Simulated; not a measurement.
Ge2W in space group P6/mmm (No. 191; W on 1a, Ge on 2d) at seven volumes, plane-wave PAW r²SCAN, shape and atoms relaxed at each. One row is withheld.

```json
[
 {"V (Å³/atom)": "14.531", "P (GPa)": "17.41"},
 {"V (Å³/atom)": "15.010", "P (GPa)": "10.55"},
 {"V (Å³/atom)": "15.489", "P (GPa)": "?"},
 {"V (Å³/atom)": "15.968", "P (GPa)": "0.01"},
 {"V (Å³/atom)": "16.447", "P (GPa)": "-4.02"},
 {"V (Å³/atom)": "16.926", "P (GPa)": "-7.46"},
 {"V (Å³/atom)": "17.405", "P (GPa)": "-10.39"}
]
```

**Question.** Fit the shown pressures and predict the withheld one.

**Answer.** P = (3/2)B₀(x^(7/2) − x^(5/2))[1 + (3/4)(B′ − 4)(x − 1)] with x = (V₀/V)^(2/3). Least squares on the six rows gives V₀ = 15.970 Å³/atom, B₀ = 147 GPa, B′ = 4.70. At V = 15.489, x = 1.0206 and P = 4.83 GPa. The run itself gave 4.79 GPa.

A made-up cell: these elements were put on the sites of a structure type; neither database checked (COD, Materials Project) lists it. COD files the formula under space group No. 139, so this cell is another polymorph or a model. Whether it is the stable phase at ambient conditions was not checked. The r²SCAN relaxation kept the symmetry of its start; whether a distortion lowers the energy is not shown. The run is not spin-polarised. Spin–orbit coupling is left out wherever it is not named.

Potentials: the later of the program's two PAW sets.
